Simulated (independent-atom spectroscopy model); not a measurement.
Pr₃Tl₅: microprobe k-ratios

Material: Pr₃Tl₅, density 10.329 g/cm³ (from a DFT-relaxed cell). k-ratios are calculated against notional pure-element standards by Monte Carlo with 8000 tracks; absorption is included, secondary fluorescence is not, and H to Be give no line.

Input settings:

```yaml
task: "epma"
elements: ["Pr", "Tl"]
counts: [3, 5]
density: 10.329   # g/cm^3
beam_energy: 15.0   # keV
take_off_angle: 52.5   # deg
```

Beam 15 keV at normal incidence, take-off angle 52.5°.

```tsv
line	mass share (%)	k-ratio	k / mass fraction	escaping fraction	mean depth (nm)
Pr Lα	29.3	0.293	1.00	0.90	140
Tl Mα	70.7	0.637	0.90	0.77	170
```

Run: 0.57 s of CPU time on 1 thread of Intel(R) Xeon(R) Processor @ 2.60GHz (shared host), peak memory 0.87 GiB. The time includes the standards where they had not yet been cached.
